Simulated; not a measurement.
Input file:

```yaml
crystal:
  lattice:
    - [3.1126436955, 0.0, 0.0]
    - [-1.5563218478, 2.6956285132, 0.0]
    - [0.0, 0.0, 9.9697435519]
  atoms:
    - { symbol: Li, position: [0.0, 0.0, 0.0] }
    - { symbol: Ti, position: [0.0, 0.0, 0.5] }
    - { symbol: Ti, position: [0.66666667, 0.33333333, 0.2894379021] }
    - { symbol: Ti, position: [0.66666667, 0.33333333, 0.7105620979] }
basis:
  ecutwfc: 420
kpoints:
  mp_grid: { grid: [15, 15, 4] }
hamiltonian:
  xc: pbesol
scf:
  occupations: { method: gaussian, width: 0.1 }
output:
  forces: true
  stress: true
  eigenvalues: true
```

Launched with
```bash
dft run input.yaml --threads 1 --pin off --max-ram 1331MiB --backend cpu --events-out ev --progress --plain --runs-dir out
```

All numbers below come from DFT PBEsol, scalar-relativistic, plane waves, PAW.

Part of what the program printed, abridged (iterations and final results):

```
SCF iter   1: F=—  HF=-7623.523164 eV  |F-HF|=—  |Δ(HF+E_count)|=         —  Δρ=1.20e-2  dr2=3.18e-1  ethr=1.77e-3  ⟨swp⟩=4.1  Hψ=7610  notcnv=0
SCF iter   2: F=—  HF=-7623.497620 eV  |F-HF|=—  |Δ(HF+E_count)|=   2.55e-2  Δρ=3.65e-3  dr2=3.52e-2  ethr=8.16e-4  ⟨swp⟩=2.0  Hψ=2856  notcnv=0
SCF iter   3: F=—  HF=-7623.493105 eV  |F-HF|=—  |Δ(HF+E_count)|=   4.51e-3  Δρ=1.78e-3  dr2=1.69e-2  ethr=9.01e-5  ⟨swp⟩=1.1  Hψ=1951  notcnv=0
SCF iter   4: F=—  HF=-7623.490993 eV  |F-HF|=—  |Δ(HF+E_count)|=   2.11e-3  Δρ=8.60e-4  dr2=2.18e-3  ethr=4.32e-5  ⟨swp⟩=2.0  Hψ=2106  notcnv=0
SCF iter   5: F=—  HF=-7623.490682 eV  |F-HF|=—  |Δ(HF+E_count)|=   3.11e-4  Δρ=1.95e-4  dr2=9.01e-5  ethr=5.58e-6  ⟨swp⟩=2.0  Hψ=2345  notcnv=0
SCF iter   6: F=—  HF=-7623.490643 eV  |F-HF|=—  |Δ(HF+E_count)|=   3.91e-5  Δρ=6.83e-5  dr2=6.70e-6  ethr=2.31e-7  ⟨swp⟩=2.0  Hψ=2284  notcnv=0
SCF iter   7: F=—  HF=-7623.490641 eV  |F-HF|=—  |Δ(HF+E_count)|=   1.17e-6  Δρ=2.04e-5  dr2=5.56e-7  ethr=1.72e-8  ⟨swp⟩=2.0  Hψ=2420  notcnv=0
SCF iter   8: F=-7623.490641 eV  HF=-7623.490641 eV  |F-HF|=4.91e-8  |Δ(HF+E_count)|=   5.22e-8  Δρ=5.69e-6  dr2=5.97e-8  ethr=2.56e-10  ⟨swp⟩=5.2  Hψ=7363  notcnv=0
SCF 1 converged in 8 iterations: F = -7623.490641 eV  dr2 = 5.97e-8
SCF converged after 8 iterations
Free energy (F): -7623.490641 eV
Harris-Foulkes:  -7623.490641 eV  (|F-HF|=4.91e-8)
Internal energy: -7623.468862 eV  (E = F + TS)
E sigma→0 (E₀):  -7623.479752 eV
Entropy (-TS):   -0.021779 eV (-5.445 meV/atom)
Fermi energy:    7.985727 eV
--- Per-component energies (eV) ---
  E_band       = -730.308979
  E_kinetic    = 830.641914
  E_local      = -5109.469097  (includes V_loc(G=0)·N_el)
  E_nonlocal   = -4.008592
  E_hartree    = 2223.830354
  E_xc         = -296.404285
  E_vxc        = -372.531236  (∫ρ·V_xc dr)
  E_paw        = -3086.751058  (= ΣΔE_a)
  E_vpaw       = -522.611442  (= ΣTr[D̂ρ^β])
  E_aug_tail   = 0.000404  (compensation charges beyond the density's cutoff)
  E_ewald      = -2181.726654
  E_core_change = 0.418153  (= ΣΔE_core)
  E_smearing   = -0.021779  (= −TS)
--- Forces (eV/Å), atoms counted from 1 ---
  atom   1  Li     0.00000000     0.00000000     0.00000000
  atom   2  Ti     0.00000000     0.00000000     0.00000000
  atom   3  Ti     0.00000000     0.00000000    -0.45079044
  atom   4  Ti     0.00000000     0.00000000     0.45079044
--- Stress (GPa, compression-positive) ---
      -11.226008       0.000000       0.000000
        0.000000     -11.226008       0.000000
        0.000000       0.000000      -2.087488
  P = ⅓ Tr σ = -8.1798 GPa (-81.798 kbar)
--- Band table (eV; the first three rows and the last of 81) ---
  k-point 0: bands = ["-48.7220", "-48.7037", "-48.3809", "-37.7158", "-25.3136", "-25.1508", "-24.8822", "-24.8822", "-24.8616", "-24.8616", "-24.6087", "-24.6087", "-24.5826", "2.5976", "4.1236", "5.0138", "6.2238", "7.7145", "8.4108", "8.4108", "8.4265", "8.4265", "9.0196", "9.0196"]
  k-point 1: bands = ["-48.7220", "-48.7037", "-48.3809", "-37.7158", "-25.3136", "-25.1508", "-24.8822", "-24.8822", "-24.8616", "-24.8616", "-24.6087", "-24.6087", "-24.5826", "2.6227", "3.9732", "5.1913", "6.2778", "7.6035", "8.4105", "8.4105", "8.4267", "8.4267", "9.0200", "9.0200"]
  k-point 2: bands = ["-48.7220", "-48.7037", "-48.3809", "-37.7158", "-25.3136", "-25.1508", "-24.8822", "-24.8822", "-24.8616", "-24.8616", "-24.6087", "-24.6087", "-24.5826", "2.6501", "3.8515", "5.3349", "6.3587", "7.4633", "8.4103", "8.4103", "8.4270", "8.4270", "9.0203", "9.0203"]
  k-point 80: bands = ["-48.6638", "-48.6636", "-48.3585", "-37.7044", "-25.2311", "-25.1590", "-25.1113", "-25.1073", "-25.0470", "-25.0457", "-24.7513", "-24.6964", "-24.5964", "6.5460", "6.6370", "6.6959", "6.8629", "7.6122", "7.9288", "7.9817", "8.1737", "8.2589", "8.4028", "9.6887"]
```

Self-consistency was reached.

Cost: the PBEsol single point behind this (4 atoms in its input) took 30 s (wall time) on one thread (processor not recorded). The program was a development build.
